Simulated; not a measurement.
A relaxation computed with an electronic-structure code, from input to last step.

```yaml
crystal:
  lattice:
    - [6.8647119263, -2.7201257083, 0.0]
    - [6.8647119263, 2.7201257083, 0.0]
    - [0.0, 0.0, 5.5684099341]
  atoms:
    - { symbol: B, position: [0.3042105718, 0.6957894282, 0.6582209356] }
    - { symbol: B, position: [0.6957894282, 0.3042105718, 0.1582209356] }
    - { symbol: Bi, position: [0.38816142, 0.9284772262, 0.2374442222] }
    - { symbol: Bi, position: [0.9284772262, 0.38816142, 0.7374442222] }
    - { symbol: Bi, position: [0.61183858, 0.0715227738, 0.7374442222] }
    - { symbol: Bi, position: [0.0715227738, 0.61183858, 0.2374442222] }
    - { symbol: O, position: [0.9033769375, 0.2709072318, 0.13999817] }
    - { symbol: O, position: [0.2709072318, 0.9033769375, 0.63999817] }
    - { symbol: O, position: [0.2574553296, 0.2605117101, 0.4631313035] }
    - { symbol: O, position: [0.2605117101, 0.2574553296, 0.9631313035] }
    - { symbol: O, position: [0.7394882899, 0.7425446704, 0.4631313035] }
    - { symbol: O, position: [0.7425446704, 0.7394882899, 0.9631313035] }
    - { symbol: O, position: [0.0966230625, 0.7290927682, 0.63999817] }
    - { symbol: O, position: [0.7290927682, 0.0966230625, 0.13999817] }
    - { symbol: O, position: [0.4448448714, 0.5551551286, 0.185892673] }
    - { symbol: O, position: [0.5551551286, 0.4448448714, 0.685892673] }
basis:
  ecutwfc: 420
kpoints:
  mp_grid: { grid: [8, 8, 6] }
hamiltonian:
  xc: pbe
scf:
  occupations: { method: gaussian, width: 0.1 }
output:
  forces: true
  stress: true
  eigenvalues: true
  write_density: true
  write_potential: true
  elf: true
  volumetric_format: npy
relax:
  adjacent_minimum: "off"
  f_tol: 0.01
  max_steps: 30
  cell: { stress_tol: 0.1, fix: [volume] }
```

```bash
dft run input.yaml --threads 4 --pin off --max-ram 9216MiB --backend cpu --events-out ev --progress --plain --runs-dir out
```

All numbers below come from DFT PBE, scalar-relativistic, plane waves, PAW.

The volume is held at 0.97 times that of the relaxed cell.

Of 8 frames 7 are shown, positions in Å and forces in eV/Å; the SCF threshold varies from step to step. Steps run on the plane waves of an earlier cell, with a Pulay correction in the pressure. The basis is chosen afresh for the last frame, the zero of the energies, and at times for earlier ones too; energy and pressure step there, also at an unchanged geometry.

```xyz
16
Lattice="6.8647 -2.7201 0.0000 6.8647 2.7201 0.0000 0.0000 0.0000 5.5684" Properties=species:S:1:pos:R:3:forces:R:3 pbc="T T T" step=1 free_energy_over_end_meV_per_atom=2.84 pressure_GPa=4.55
B     6.8647    1.0651    3.6652    0.0000    0.0309    0.0516
B     6.8647   -1.0651    0.8810    0.0000   -0.0309    0.0516
Bi    9.0383    1.4697    1.3222   -0.2397    0.0024   -0.1377
Bi    9.0383   -1.4697    4.1064   -0.2397   -0.0024   -0.1377
Bi    4.6911   -1.4697    4.1064    0.2397   -0.0024   -0.1377
Bi    4.6911    1.4697    1.3222    0.2397    0.0024   -0.1377
O     8.0611   -1.7204    0.7796    0.4530   -0.2298    0.0305
O     8.0611    1.7204    3.5638    0.4530    0.2298    0.0305
O     3.5557    0.0083    2.5789    0.0271   -0.0151    0.0592
O     3.5557   -0.0083    5.3631    0.0271    0.0151    0.0592
O    10.1737    0.0083    2.5789   -0.0271   -0.0151    0.0592
O    10.1737   -0.0083    5.3631   -0.0271    0.0151    0.0592
O     5.6683    1.7204    3.5638   -0.4530    0.2298    0.0305
O     5.6683   -1.7204    0.7796   -0.4530   -0.2298    0.0305
O     6.8647    0.3001    1.0351    0.0000    0.5261    0.0444
O     6.8647   -0.3001    3.8193    0.0000   -0.5261    0.0444
16
Lattice="6.8918 -2.7410 0.0000 6.8918 2.7410 0.0000 0.0000 0.0000 5.5042" Properties=species:S:1:pos:R:3:forces:R:3 pbc="T T T" step=2 free_energy_over_end_meV_per_atom=1.96 pressure_GPa=2.65
B     6.8918    1.0679    3.6674    0.0000    0.0466   -0.3272
B     6.8918   -1.0679    0.9153    0.0000   -0.0466   -0.3272
Bi    9.0488    1.4844    1.2815    0.2616   -0.0385   -0.0962
Bi    9.0488   -1.4844    4.0336    0.2616    0.0385   -0.0962
Bi    4.7348   -1.4844    4.0336   -0.2616    0.0385   -0.0962
Bi    4.7348    1.4844    1.2815   -0.2616   -0.0385   -0.0962
O     8.0948   -1.7243    0.8007    0.1658   -0.0986    0.1331
O     8.0948    1.7243    3.5528    0.1658    0.0986    0.1331
O     3.5730    0.0076    2.5240   -0.0016   -0.0061    0.0850
O     3.5730   -0.0076    5.2761   -0.0016    0.0061    0.0850
O    10.2107    0.0076    2.5240    0.0016   -0.0061    0.0850
O    10.2107   -0.0076    5.2761    0.0016    0.0061    0.0850
O     5.6888    1.7243    3.5528   -0.1658    0.0986    0.1331
O     5.6888   -1.7243    0.8007   -0.1658   -0.0986    0.1331
O     6.8918    0.3101    1.0198    0.0000    0.2173    0.0830
O     6.8918   -0.3101    3.7719    0.0000   -0.2173    0.0830
16
Lattice="6.8884 -2.7382 0.0000 6.8884 2.7382 0.0000 0.0000 0.0000 5.5126" Properties=species:S:1:pos:R:3:forces:R:3 pbc="T T T" step=3 free_energy_over_end_meV_per_atom=1.53 pressure_GPa=2.64
B     6.8884    1.0598    3.6265    0.0000    0.1397    0.3790
B     6.8884   -1.0598    0.8702    0.0000   -0.1397    0.3790
Bi    9.0496    1.4825    1.2899    0.1941   -0.0236   -0.1119
Bi    9.0496   -1.4825    4.0462    0.1941    0.0236   -0.1119
Bi    4.7272   -1.4825    4.0462   -0.1941    0.0236   -0.1119
Bi    4.7272    1.4825    1.2899   -0.1941   -0.0236   -0.1119
O     8.0949   -1.7230    0.8081    0.0301    0.0170   -0.1094
O     8.0949    1.7230    3.5644    0.0301   -0.0170   -0.1094
O     3.5717    0.0072    2.5378    0.0031   -0.0037    0.0672
O     3.5717   -0.0072    5.2941    0.0031    0.0037    0.0672
O    10.2051    0.0072    2.5378   -0.0031   -0.0037    0.0672
O    10.2051   -0.0072    5.2941   -0.0031    0.0037    0.0672
O     5.6820    1.7230    3.5644   -0.0301   -0.0170   -0.1094
O     5.6820   -1.7230    0.8081   -0.0301    0.0170   -0.1094
O     6.8884    0.3165    1.0228    0.0000    0.1328   -0.0707
O     6.8884   -0.3165    3.7791    0.0000   -0.1328   -0.0707
16
Lattice="6.8835 -2.7322 0.0000 6.8835 2.7322 0.0000 0.0000 0.0000 5.5287" Properties=species:S:1:pos:R:3:forces:R:3 pbc="T T T" step=4 free_energy_over_end_meV_per_atom=0.59 pressure_GPa=2.99
B     6.8835    1.0612    3.6553    0.0000    0.0966    0.0334
B     6.8835   -1.0612    0.8910    0.0000   -0.0966    0.0334
Bi    9.0509    1.4780    1.2930    0.0223   -0.0076   -0.0977
Bi    9.0509   -1.4780    4.0574    0.0223    0.0076   -0.0977
Bi    4.7161   -1.4780    4.0574   -0.0223    0.0076   -0.0977
Bi    4.7161    1.4780    1.2930   -0.0223   -0.0076   -0.0977
O     8.0886   -1.7207    0.8008    0.0975   -0.0339    0.0166
O     8.0886    1.7207    3.5651    0.0975    0.0339    0.0166
O     3.5685    0.0071    2.5466    0.0056   -0.0098    0.0647
O     3.5685   -0.0071    5.3109    0.0056    0.0098    0.0647
O    10.1984    0.0071    2.5466   -0.0056   -0.0098    0.0647
O    10.1984   -0.0071    5.3109   -0.0056    0.0098    0.0647
O     5.6784    1.7207    3.5651   -0.0975    0.0339    0.0166
O     5.6784   -1.7207    0.8008   -0.0975   -0.0339    0.0166
O     6.8835    0.3157    1.0255    0.0000    0.1617   -0.0007
O     6.8835   -0.3157    3.7899    0.0000   -0.1617   -0.0007
16
Lattice="6.8758 -2.7335 0.0000 6.8758 2.7335 0.0000 0.0000 0.0000 5.5323" Properties=species:S:1:pos:R:3:forces:R:3 pbc="T T T" step=5 free_energy_over_end_meV_per_atom=0.50 pressure_GPa=2.87
B     6.8758    1.0626    3.6601    0.0000    0.0781    0.0262
B     6.8758   -1.0626    0.8940    0.0000   -0.0781    0.0262
Bi    9.0412    1.4806    1.2912    0.0288   -0.0210   -0.0801
Bi    9.0412   -1.4806    4.0574    0.0288    0.0210   -0.0801
Bi    4.7104   -1.4806    4.0574   -0.0288    0.0210   -0.0801
Bi    4.7104    1.4806    1.2912   -0.0288   -0.0210   -0.0801
O     8.0816   -1.7200    0.8154    0.1074   -0.0619   -0.0027
O     8.0816    1.7200    3.5816    0.1074    0.0619   -0.0027
O     3.5630    0.0055    2.5548    0.0181    0.0078    0.0414
O     3.5630   -0.0055    5.3210    0.0181   -0.0078    0.0414
O    10.1886    0.0055    2.5548   -0.0181    0.0078    0.0414
O    10.1886   -0.0055    5.3210   -0.0181   -0.0078    0.0414
O     5.6700    1.7200    3.5816   -0.1074    0.0619   -0.0027
O     5.6700   -1.7200    0.8154   -0.1074   -0.0619   -0.0027
O     6.8758    0.3174    0.9873    0.0000    0.2151    0.0568
O     6.8758   -0.3174    3.7535    0.0000   -0.2151    0.0568
16
Lattice="6.8843 -2.7313 0.0000 6.8843 2.7313 0.0000 0.0000 0.0000 5.5299" Properties=species:S:1:pos:R:3:forces:R:3 pbc="T T T" step=6 free_energy_over_end_meV_per_atom=0.23 pressure_GPa=2.66
B     6.8843    1.0601    3.6634    0.0000    0.0851   -0.0104
B     6.8843   -1.0601    0.8984    0.0000   -0.0851   -0.0104
Bi    9.0538    1.4788    1.2843   -0.0003   -0.0105   -0.0622
Bi    9.0538   -1.4788    4.0493   -0.0003    0.0105   -0.0622
Bi    4.7148   -1.4788    4.0493    0.0003    0.0105   -0.0622
Bi    4.7148    1.4788    1.2843    0.0003   -0.0105   -0.0622
O     8.0918   -1.7180    0.8163    0.0477   -0.0185    0.0100
O     8.0918    1.7180    3.5813    0.0477    0.0185    0.0100
O     3.5685    0.0054    2.5507    0.0075    0.0010    0.0388
O     3.5685   -0.0054    5.3157    0.0075   -0.0010    0.0388
O    10.2001    0.0054    2.5507   -0.0075    0.0010    0.0388
O    10.2001   -0.0054    5.3157   -0.0075   -0.0010    0.0388
O     5.6767    1.7180    3.5813   -0.0477    0.0185    0.0100
O     5.6767   -1.7180    0.8163   -0.0477   -0.0185    0.0100
O     6.8843    0.3219    0.9984    0.0000    0.1165    0.0369
O     6.8843   -0.3219    3.7634    0.0000   -0.1165    0.0369
16
Lattice="6.8849 -2.7300 0.0000 6.8849 2.7300 0.0000 0.0000 0.0000 5.5320" Properties=species:S:1:pos:R:3:forces:R:3 pbc="T T T" step=8 free_energy_over_end_meV_per_atom=0.00 pressure_GPa=2.27
B     6.8849    1.0667    3.6745    0.0000    0.0076   -0.0041
B     6.8849   -1.0667    0.9085    0.0000   -0.0076   -0.0041
Bi    9.0554    1.4775    1.2638   -0.0054   -0.0047    0.0027
Bi    9.0554   -1.4775    4.0298   -0.0054    0.0047    0.0027
Bi    4.7145   -1.4775    4.0298    0.0054    0.0047    0.0027
Bi    4.7145    1.4775    1.2638    0.0054   -0.0047    0.0027
O     8.0953   -1.7205    0.8277   -0.0041    0.0027    0.0034
O     8.0953    1.7205    3.5936   -0.0041   -0.0027    0.0034
O     3.5692    0.0044    2.5479    0.0035    0.0025   -0.0040
O     3.5692   -0.0044    5.3139    0.0035   -0.0025   -0.0040
O    10.2006    0.0044    2.5479   -0.0035    0.0025   -0.0040
O    10.2006   -0.0044    5.3139   -0.0035   -0.0025   -0.0040
O     5.6746    1.7205    3.5936    0.0041   -0.0027    0.0034
O     5.6746   -1.7205    0.8277    0.0041    0.0027    0.0034
O     6.8849    0.3193    1.0163    0.0000    0.0073   -0.0001
O     6.8849   -0.3193    3.7823    0.0000   -0.0073   -0.0001
```

It took 5 min on 4 threads of Arm Neoverse V2, on a shared host, peak memory 1.3 GiB.

Spin–orbit coupling is left out, which can shift energies with elements as heavy as these.